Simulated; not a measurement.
Free-standing sheets of Al2O3, P-62m layer and FSi2, diamond (111) sheet of 2 bilayers layer are relaxed with the unnamed program at the r²SCAN+D4 level (PAW), and their levels computed with HSE06. Aligned at the vacuum level, what band offsets and what type of junction result?

Al2O3: VBM -6.85, CBM -1.72 eV; FSi2: VBM -7.00, CBM -5.25 eV. Valence offset: from -7.00 eV (FSi2) up to -6.85 eV (Al2O3); conduction offset 3.53 eV (FSi2 lower): type II (staggered).

Mismatch of the primitive lattice constants: 5.786 against 3.867 Å, 49.6 %.

Natural alignment of Kohn–Sham levels: no interface dipole, strain or quasiparticle shift.

All cells were relaxed under the symmetry of their starts (and spin orders); stability against distortions was not tested throughout. Constructed layers (a layer type filled with these elements): Al2O3, P-62m layer; FSi2, diamond (111) sheet of 2 bilayers layer.

Potentials: the later of the program's two PAW sets.

Edges and masses are those of Kohn–Sham bands, whose gap is no quasiparticle gap.
